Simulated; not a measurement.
ReB2:
```yaml
crystal:
  lattice:
    - [2.91023, 0.00000, 0.00000]
    - [-1.45512, 2.52033, 0.00000]
    - [0.00000, 0.00000, 7.49635]
  atoms:
    - { symbol: Re, position: [0.66667, 0.33333, 0.75000] }
    - { symbol: Re, position: [0.33333, 0.66667, 0.25000] }
    - { symbol: B, position: [0.66667, 0.33333, 0.45235] }
    - { symbol: B, position: [0.33333, 0.66667, 0.54765] }
    - { symbol: B, position: [0.33333, 0.66667, 0.95235] }
    - { symbol: B, position: [0.66667, 0.33333, 0.04765] }
```

Relaxed with PBE.

Task: Map the electron localisation function on the plane through (0.667, 0.333, 0.750) spanned by u = [0, 0, 1] and v = [1, -1, 0] in lattice vectors, from plane-wave PAW PBE.

Result: x is the fraction of u, y of v (the angle between them is 90°; rows are the nearest grid lines); atoms in the plane: Re at (0.00, 0.00), Re at (0.50, 0.67), B at (0.70, 0.00), B at (0.80, 0.67), B at (0.20, 0.67), B at (0.30, 0.00).
```
y \ x   0.000  0.0811  0.189  0.270  0.351  0.459  0.541  0.649  0.730  0.811  0.919   1.00
------  -----  ------  -----  -----  -----  -----  -----  -----  -----  -----  -----  -----
1.00    0.225   0.674  0.637  0.013  0.251  0.402  0.402  0.251  0.013  0.637  0.674  0.225
0.920   0.696   0.586  0.673  0.371  0.581  0.308  0.308  0.581  0.371  0.673  0.586  0.696
0.840   0.434   0.319  0.775  0.823  0.694  0.306  0.306  0.694  0.823  0.775  0.319  0.434
0.760   0.194   0.529  0.428  0.727  0.395  0.735  0.735  0.395  0.727  0.428  0.529  0.194
0.680   0.289   0.627  0.001  0.482  0.273  0.614  0.614  0.273  0.482  0.001  0.627  0.289
0.600   0.294   0.603  0.091  0.564  0.292  0.733  0.733  0.292  0.564  0.091  0.603  0.294
0.520   0.370   0.493  0.449  0.510  0.288  0.498  0.498  0.288  0.510  0.449  0.493  0.370
0.480   0.412   0.421  0.382  0.356  0.249  0.262  0.262  0.249  0.356  0.382  0.421  0.412
0.400   0.457   0.318  0.109  0.081  0.146  0.346  0.346  0.146  0.081  0.109  0.318  0.457
0.320   0.484   0.301  0.055  0.036  0.108  0.431  0.431  0.108  0.036  0.055  0.301  0.484
0.240   0.291   0.235  0.156  0.148  0.234  0.412  0.412  0.234  0.148  0.156  0.235  0.291
0.160   0.484   0.228  0.416  0.426  0.531  0.402  0.402  0.531  0.426  0.416  0.228  0.484
0.0800  0.701   0.575  0.605  0.228  0.497  0.385  0.385  0.497  0.228  0.605  0.575  0.701
0.000   0.225   0.674  0.637  0.013  0.251  0.402  0.402  0.251  0.013  0.637  0.674  0.225
```

The density is the valence pseudo-density with augmentation charge, so density and ELF within about 1 Å of a nucleus are not all-electron values.

Space group P6_3/mmc. The workflow started from a Materials Project entry (that database holds measured and hypothetical structures alike); the Crystallography Open Database files this formula in space group No. 194, but the cells were not matched. Its standing as an ambient phase is unchecked. Symmetry was held in the PBE relaxation; of distortions, only those at the zone centre were tested. No spin polarisation was allowed. Spin–orbit coupling is left out wherever it is not named.

Potentials: the later of the program's two PAW sets.
